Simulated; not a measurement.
An input:

Input:
```yaml
crystal:
  lattice:
    - [3.5370557181, 0.0, 0.0]
    - [0.0, 3.5370557181, 0.0]
    - [0.0, 0.0, 5.1023238669]
  atoms:
    - { symbol: Hf, position: [0.0, 0.0, 0.0] }
    - { symbol: Hf, position: [0.5, 0.5, 0.5] }
    - { symbol: O, position: [0.0, 0.5, 0.2036852632] }
    - { symbol: O, position: [0.0, 0.5, 0.7036852632] }
    - { symbol: O, position: [0.5, 0.0, 0.2963147368] }
    - { symbol: O, position: [0.5, 0.0, 0.7963147368] }
kpoints:
  mp_grid: { grid: [8, 8, 6] }
  band_path:
    path:
      - [[0.0, 0.0, 0.0], [0.0, 0.5, 0.0], [0.5, 0.5, 0.0], [0.0, 0.0, 0.0], [0.0, 0.0, 0.5], [0.0, 0.5, 0.5], [0.5, 0.5, 0.5], [0.0, 0.0, 0.5]]  # Γ-X-M-Γ-Z-R-A-Z
      - [[0.0, 0.5, 0.0], [0.0, 0.5, 0.5]]  # X-R
      - [[0.5, 0.5, 0.0], [0.5, 0.5, 0.5]]  # M-A
      - [VBM, CBM]
    npoints: 12
basis: { xc_grid: 2 }
hamiltonian:
  xc: lda
  pseudopotentials: { kind: paw }
scf:
  n_extra_bands: 12
  convergence: { dr2_threshold: 0.0000000001 }
  occupations: { method: fixed }
checkpoint: { write: static.run }
output:
  forces: true
  stress: true
  eigenvalues: true
  cutoff_correction: 700 eV
  dos:
    e_range: [-15.0, 12.0]
    de: 0.05
    nscf_kmesh: { grid: [12, 12, 8] }
    projected: { site_lists: { cell: [Hf, O] } }
```

Question: How many symmetry operations and irreducible k-points will the run report?

Answer: 16 operations, 60 of 384 k-points.

Question: With a cutoff of 420 eV, how many plane waves at Γ?

Answer: 1253.

It took about 90 core-seconds (a rough figure) on shared server cores.

Space group P4_2/nmc. This is a known high-temperature phase of the composition, computed here at zero pressure and temperature. The cell was relaxed with LDA under the symmetry of its start; phonons on a q-mesh show no instability. No spin polarisation was allowed. Scalar-relativistic: spin–orbit coupling is off unless named, which matters more the heavier the elements.

Potentials: the later of the program's two PAW sets.

The program is a plane-wave DFT code.
